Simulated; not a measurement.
Level of theory: DFT, PBE+U (U_eff = 6 eV on X's open shell), scalar-relativistic, collinear spin; plane waves to 420 eV with PAW datasets, 8×8×4 k-mesh, Gaussian smearing of 0.05 eV; PAW files: the program's generated set soft_2.

A crystal of composition XS2, relaxed at this level of theory, gives this pattern between 10° and 80°.

Cu Kα1 powder pattern (kinematic, no thermal factors).
```csv
2θ (°),relative intensity
21.29,9
23.49,100
29.73,9
36.86,65
38.68,28
42.55,21
43.36,10
48.05,5
49.17,28
53.46,4
58.85,16
59.49,8
61.75,7
62.38,13
66.10,2
67.02,5
70.02,2
74.13,16
75.28,8
75.29,4
75.86,8
78.44,7
```

Task: Which lattice and cell does the pattern come from?

Result: Tetragonal, space group I4/mmm (No. 139), a = 4.246 Å, b = 4.246 Å, c = 8.340 Å, α = 90.00°, β = 90.00°, γ = 90.00°. The line positions fix the lattice at most, not the space group, and lines under 1 % of the strongest aren't listed; this is the group of the computed cell.

The calculation on XS2, where X is one element, gave:

- Band gap: zero (metallic)
- Density of states at the Fermi level: 0.47 states/(eV·atom)
- Magnetic state: antiferromagnetic
- Site spin moments: X 6.81, -6.81 μB
- Spin moment of the cell: 0.00 μB
- Bader charges: X 1.46; S -0.73 e
- f electrons (orthogonalised atomic orbitals): X 6.95
- Bulk modulus (Birch–Murnaghan): 48 GPa
- Pressure derivative B0′: 4.4

Sites: X on 2a, S on 4d.

Task: Which element is X?
A. Eu
B. Gd
C. Tb
D. Pm

Result: A. X is Eu, so the compound is EuS2.

This is a trial structure made by placing the elements on a prototype's sites, so it needn't be the stable form.

These numbers lack spin–orbit coupling. The run wasn't fully tested for a lower electronic state. Site moments are of spin, integrated over atomic spheres.

Timing: 8 of the runs behind this (inputs of 6 atoms) took 45 to 85 s of wall time each (median 67 s), on 2 threads of Arm Neoverse V2. Launch command: `dft run input.yaml --threads 2 --pin off --max-ram 2662MiB --backend cpu --events-out ev --progress --plain --runs-dir out`. The hosts were shared with other jobs. The program was a development build.
